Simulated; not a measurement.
Input:

Input:
```yaml
crystal:
  lattice:
    - [-1.6333535953, 1.6333535953, 1.6333535953]
    - [1.6333535953, -1.6333535953, 1.6333535953]
    - [1.6333535953, 1.6333535953, -1.6333535953]
  atoms:
    - { symbol: Nb, position: [0.0, 0.0, 0.0] }
kpoints:
  mp_grid: { grid: [18, 18, 18] }
basis: { xc_grid: 2 }
hamiltonian:
  xc: pbe
  dispersion: d3bj
  pseudopotentials: { kind: paw }
scf:
  occupations: { method: gaussian, width: 0.1 }
relax:
  f_tol: 0.01
  max_steps: 60
  cell: { stress_tol: 0.015 }
output: { eigenvalues: true }
```

Output (shortened):

```
Pseudopotential: Nb, paw, valence charge 13
Functional definition: PBE
Crystal: 1 atoms, lattice volume = 17.430 Å³
Basis set: ecut = 420 eV, 321 PW (Γ), exchange–correlation on 40×40×40 points (8 copies of the dense FFT grid, shifted against one another)
Bands: 11, of which v1, the nominal top of the filled ones, is band 7 counted from 1 (6 counted from 0)
Symmetry: 48 space group operations
Space group: Im-3m (ITA 229), of the structure as read, at distance tolerance 2.6e-5 Å
k-points: 195 of 5832
SCF iter   1: F=—  HF=-4553.033167 eV  |F-HF|=—  |Δ(HF+E_count)|=         —  Δρ=4.23e-3  dr2=2.22e-3  ethr=1.77e-3  ⟨swp⟩=5.0  Hψ=12428  notcnv=0
preconditioner: auto → none
SCF iter   2: F=—  HF=-4553.032722 eV  |F-HF|=—  |Δ(HF+E_count)|=   4.45e-4  Δρ=1.71e-3  dr2=2.32e-4  ethr=1.70e-5  ⟨swp⟩=2.2  Hψ=4444  notcnv=0
SCF iter   3: F=—  HF=-4553.032727 eV  |F-HF|=—  |Δ(HF+E_count)|=   4.86e-6  Δρ=4.89e-4  dr2=2.02e-5  ethr=1.78e-6  ⟨swp⟩=1.0  Hψ=2088  notcnv=0
SCF iter   4: F=—  HF=-4553.032728 eV  |F-HF|=—  |Δ(HF+E_count)|=   1.14e-6  Δρ=3.23e-5  dr2=4.81e-8  ethr=1.56e-7  ⟨swp⟩=1.0  Hψ=2088  notcnv=0
iter 5 did not close the SCF: its close was put off for the readings that it lacked (scf_convergence_deferred on its scf_iter line)
SCF iter   5: F=-4553.032728 eV  HF=-4553.032728 eV  |F-HF|=1.82e-12  |Δ(HF+E_count)|=   3.54e-8  Δρ=2.47e-6  dr2=3.22e-10  ethr=3.70e-10  ⟨swp⟩=2.1  Hψ=3349  notcnv=0
SCF iter   6: F=-4553.032728 eV  HF=-4553.032728 eV  |F-HF|=9.09e-12  |Δ(HF+E_count)|=  3.64e-12  Δρ=4.69e-7  dr2=7.78e-12  ethr=2.47e-12  ⟨swp⟩=1.8  Hψ=5855  notcnv=0
SCF 1 converged in 6 iterations: F = -4553.032728 eV  dr2 = 7.78e-12
relax step   1: F+E_penalty+E_count = -4553.03272802 eV  Δ(F+E_penalty+E_count) = +0.000e0 eV  max|allowed force component| = 0.000e0 eV/Å  Δτ_max = 0.0000 Å  P =  0.000 GPa  Ω = 17.430 Å³  (6 SCF iters, dr2 threshold 1.00e-7 eV, accepted)
Crystal: 1 atoms, lattice volume = 17.430 Å³
iter 1 solved again at ethr=1.80e-8 eV; its pass at ethr=3.10e-3 eV (dr2=2.34e-6 eV) is discarded
SCF iter   1: F=—  HF=-4553.032728 eV  |F-HF|=—  |Δ(HF+E_count)|=         —  Δρ=4.76e-7  dr2=9.85e-12  ethr=1.80e-8  ⟨swp⟩=3.1  Hψ=18877  notcnv=0
preconditioner: auto → none
SCF iter   2: F=—  HF=-4553.032728 eV  |F-HF|=—  |Δ(HF+E_count)|=   4.31e-9  Δρ=2.62e-7  dr2=2.05e-12  ethr=7.58e-14 (applied; sched 1.00e-12)  ⟨swp⟩=3.4  Hψ=4612  notcnv=0
SCF iter   3: F=-4553.032728 eV  HF=-4553.032728 eV  |F-HF|=0.00e0  |Δ(HF+E_count)|=  1.82e-12  Δρ=5.39e-8  dr2=1.28e-13  ethr=1.00e-12  ⟨swp⟩=4.7  Hψ=8421  notcnv=0
SCF 2 converged in 3 iterations: F = -4553.032728 eV  dr2 = 1.28e-13
relax step   2: F+E_penalty+E_count = -4553.03272802 eV  Δ(F+E_penalty+E_count) = +9.095e-13 eV  max|allowed force component| = 0.000e0 eV/Å  Δτ_max = 0.0000 Å  P =  0.000 GPa  Ω = 17.430 Å³  stress off target by 1.46e-4 GPa  SCF on the basis re-selected at …
basis re-selected at this cell: Δ(F+E_penalty+E_count) = +9.095e-13 eV, ΔP = +0.000 GPa vs the last step
SCF converged after 3 iterations
Stability not checked: this state was not tested for a lower state beside it, because too few of the mixer's solves of this state at the end of the SCF gave a …
Free energy (F): -4553.032728 eV
Harris-Foulkes:  -4553.032728 eV  (|F-HF|=0.00e0)
Internal energy: -4553.024904 eV  (E = F + TS)
E sigma→0 (E₀):  -4553.028816 eV
Entropy (-TS):   -0.007824 eV (-7.824 meV/atom)
Fermi energy:    18.456017 eV
--- Per-component energies (eV) ---
  E_band       = -58.267035
  E_kinetic    = 396.664404
  E_local      = -674.164993  (includes V_loc(G=0)·N_el)
  E_nonlocal   = 120.104413
  E_hartree    = 210.461965
  E_xc         = -176.248560
  E_vxc        = -213.907379  (∫ρ·V_xc dr)
  E_paw        = -3073.553334  (= ΣΔE_a)
  E_vpaw       = -107.887419  (= ΣTr[D̂ρ^β])
  E_aug_tail   = 0.000007  (compensation charges beyond the density's cutoff)
  E_ewald      = -1355.527135
  E_disp       = -0.761670  (pairwise vdW)
  E_smearing   = -0.007824  (= −TS)
  E_closure    = 0.000000  (closes the sum)
  Σ components = -4553.032728   (vs F -4553.032728, Δ=0.00e0)
  [band-id]    e_kinetic+e_local+e_nonlocal+2·e_hartree+e_vxc+e_vpaw+e_augmentation_tail = -58.267037   (vs E_band -58.267035, Δ=-1.64e-6)
--- Forces (eV/Å), atoms counted from 1 ---
  atom   1  Nb     0.00000000     0.00000000     0.00000000
  max |Σ_I F_I| component: 0.0 eV/Å
--- Stress (GPa, compression-positive) ---
       -0.000146       0.000000       0.000000
        0.000000      -0.000146       0.000000
        0.000000       0.000000      -0.000146
  P = ⅓ Tr σ = -0.0001 GPa (-0.001 kbar)
--- Band table (eV; the first three rows and the last of 195) ---
  k-point 0: bands = ["-35.8342", "-11.0724", "-11.0724", "-11.0724", "12.5012", "18.8157", "18.8157", "18.8157", "21.8353", "21.8353", "32.6847"]
  k-point 1: bands = ["-35.8259", "-11.1217", "-11.0872", "-11.0728", "12.6341", "18.7324", "18.7967", "18.9433", "21.7027", "21.8349", "32.7966"]
  k-point 2: bands = ["-35.8020", "-11.2619", "-11.1297", "-11.0741", "13.0139", "18.5023", "18.7161", "19.3213", "21.4212", "21.8406", "33.0770"]
  k-point 194: bands = ["-35.3568", "-12.0963", "-12.0963", "-12.0963", "14.5437", "14.5437", "24.2958", "24.2958", "24.2958", "27.8185", "27.8185"]
--- Relaxed structure (1 steps of the walk, 1 accepted, 1 SCFs on fresh bases) ---
  F+E_penalty+E_count = -4553.03272802 eV   max|allowed force component| = 0.000e0 eV/Å   (the final SCF, on the basis selected at the relaxed cell)
  cell:  # Å, volume = 17.4301 Å³
    - [-1.6333535953, 1.6333535953, 1.6333535953]
    - [1.6333535953, -1.6333535953, 1.6333535953]
    - [1.6333535953, 1.6333535953, -1.6333535953]
  atoms:
    - { symbol: Nb, position: [0.0, 0.0, 0.0] }
```

Cost: very roughly 4 core-seconds on shared cores.

Symmetry was held in the PBE+D3(BJ) relaxation. No spin polarisation was allowed. The pairwise dispersion correction was not fitted to metals. Spin–orbit coupling is left out wherever it is not named.

Potentials: the later of the program's two PAW sets.

The program is a plane-wave DFT code.
